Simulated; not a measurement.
TaRu (CsCl type, space group No. 221) at seven volumes, plane-wave PAW PBE, scaled uniformly. One row is withheld.

```csv
V (Å³/atom),P (GPa)
14.539,?
15.018,17.74
15.497,8.16
15.977,0.00
16.456,-6.95
16.935,-12.85
17.415,-17.88
```

Problem. Fit the shown pressures and predict the withheld one.

Solution. P = (3/2)B₀(x^(7/2) − x^(5/2))[1 + (3/4)(B′ − 4)(x − 1)] with x = (V₀/V)^(2/3). Least squares on the six rows gives V₀ = 15.976 Å³/atom, B₀ = 250 GPa, B′ = 4.38. At V = 14.539, x = 1.0649 and P = 28.98 GPa. The run itself gave 29.00 GPa.

Space group Pm-3m (CsCl type). The workflow started from an entry of the Crystallography Open Database (COD), which files this formula under 2 space groups. Whether it is the stable phase at ambient conditions was not checked. The PBE relaxation kept the symmetry of its start; whether a distortion lowers the energy is not shown. The run is not spin-polarised. Scalar-relativistic: spin–orbit coupling is off unless named, which matters more the heavier the elements.

Potentials: the later of the program's two PAW sets.
